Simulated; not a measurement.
LiF in space group P6_3/mmc (No. 194; Li on 2d, F on 2c), PBEsol in a plane-wave PAW code. The conduction-band minimum lies at Γ, with 1 equivalent valley. Second derivatives d²E/dk² of the lowest band at one valley (eV·Å²), along Cartesian directions:

```json
[
 {"direction": "[100]", "d²E/dk²": "8.373"},
 {"direction": "[010]", "d²E/dk²": "8.373"},
 {"direction": "[001]", "d²E/dk²": "9.264"},
 {"direction": "[110]", "d²E/dk²": "8.373"},
 {"direction": "[101]", "d²E/dk²": "8.817"},
 {"direction": "[011]", "d²E/dk²": "8.817"}
]
```

Find the principal effective masses, the density-of-states mass and the conductivity mass.

Off-diagonal terms follow from H_xy = H[110] − (H_xx + H_yy)/2, and m*/mₑ = 7.620 eV·Å² over each eigenvalue: 0.82, 0.91, 0.91. One valley's DOS mass (m₁m₂m₃)^(1/3) = 0.88, conductivity mass 3/(Σ 1/mᵢ) = 0.88 mₑ.

What effective density of states Nc follows at 300 K for parabolic valleys?

Nc = 2.509e19 × 1 × (0.88)^(3/2) ≈ 2.1e19 cm⁻³.

With the computed static dielectric constant 6.56 (mean of the diagonal), estimate a hydrogenic donor's binding energy and radius.

E = 13.606 eV × 0.88/6.56² ≈ 280 meV; a = 0.529 Å × ε/m* ≈ 3.9 Å. Semilocal masses tend to be too small when the gap is underestimated.

The start of the workflow was typed in or built on a structure type; neither database checked (COD, Materials Project) lists it. It is not the phase usual at ambient conditions (space group No. 225). The cell was relaxed with PBEsol under the symmetry of its start; its stability against distortions is not shown here.

Potentials: the earlier of the program's two PAW sets. The files were generated under PBE; for other functionals the program regenerates the frozen cores, and for LDA and PBEsol the local potential too.
